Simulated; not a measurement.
TiO$_{2}$ in space group C2/m (No. 12; Pearson symbol mS24), DFT-PBEsol with PAW potentials. The conduction-band minimum lies at Γ, with 1 equivalent valley. Second derivatives d²E/dk² of the lowest band at one valley (eV·Å²), along Cartesian directions:

```csv
direction,d²E/dk²
[100],1.913
[010],7.767
[001],1.851
[110],4.841
[101],0.9201
[011],4.807
```

Task: Find the principal effective masses, the density-of-states mass and the conductivity mass.

Result: Off-diagonal terms follow from H_xy = H[110] − (H_xx + H_yy)/2, and m*/mₑ = 7.620 eV·Å² over each eigenvalue: 0.98, 2.7, 8.3. One valley's DOS mass (m₁m₂m₃)^(1/3) = 2.8, conductivity mass 3/(Σ 1/mᵢ) = 2.0 mₑ.

Task: What effective density of states Nc follows at 300 K for parabolic valleys?

Result: Nc = 2.509e19 × 1 × (2.8)^(3/2) ≈ 1.2e20 cm⁻³.

The first step of the workflow began from a Materials Project structure, measured or hypothetical; the Crystallography Open Database copy checked does not list it. It is not the phase usual at ambient conditions (space group No. 61, 136, 141). The cell was relaxed with PBEsol under the symmetry of its start; whether a distortion lowers the energy is not shown. No spin polarisation was allowed.

Potentials: the earlier of the program's two PAW sets. The files were generated under PBE; for other functionals the program regenerates the frozen cores, and for LDA and PBEsol the local potential too.

Edges and masses are those of Kohn–Sham bands, whose gap is no quasiparticle gap.
